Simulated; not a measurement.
CaCl2:
```yaml
crystal:
  lattice:
    - [6.40366, 0.00000, 0.00000]
    - [0.00000, 6.40366, 0.00000]
    - [0.00000, 0.00000, 4.16587]
  atoms:
    - { symbol: Ca, position: [0.50000, 0.50000, 0.50000] }
    - { symbol: Ca, position: [0.00000, 0.00000, 0.00000] }
    - { symbol: Cl, position: [0.69704, 0.69704, 0.00000] }
    - { symbol: Cl, position: [0.30296, 0.30296, 0.00000] }
    - { symbol: Cl, position: [0.80296, 0.19704, 0.50000] }
    - { symbol: Cl, position: [0.19704, 0.80296, 0.50000] }
```

Relaxed with r²SCAN. Special points in fractions of this cell's reciprocal vectors: Γ (0.000, 0.000, 0.000); X (0.000, 0.500, 0.000); M (0.500, 0.500, 0.000); Z (0.000, 0.000, 0.500); R (0.000, 0.500, 0.500); A (0.500, 0.500, 0.500).

**Question.** List the band energies nearest the valence-band maximum at these points for r²SCAN in a plane-wave PAW code.

**Answer.** In eV from the valence-band maximum; about four levels below and three above (degenerate sets whole), none deeper than 8.9 eV; points with the same levels are listed once.

| k | below | above |
|---|---|---|
| Γ | -0.51 -0.27 -0.27 0.00 | 5.92 6.16 6.59 |
| X | -0.84 -0.84 -0.32 -0.32 | 6.35 6.35 7.23 7.23 |
| M | -0.68 -0.68 -0.65 -0.65 | 6.22 6.22 6.99 6.99 |
| Z | -0.85 -0.85 -0.67 -0.67 | 6.95 6.95 6.98 6.98 |
| R | -0.69 -0.69 -0.52 -0.52 | 6.26 6.26 7.27 7.27 |
| A | -0.52 -0.52 -0.37 -0.37 | 6.80 6.80 6.81 6.81 |

Space group P4_2/mnm (rutile). The workflow started from a Materials Project entry (that database holds measured and hypothetical structures alike); the Crystallography Open Database copy checked does not list it. COD files the formula under space group No. 58. Whether it is the stable phase at ambient conditions was not checked. The r²SCAN relaxation kept the symmetry of its start; its stability against distortions is not shown here.

Potentials: the later of the program's two PAW sets.
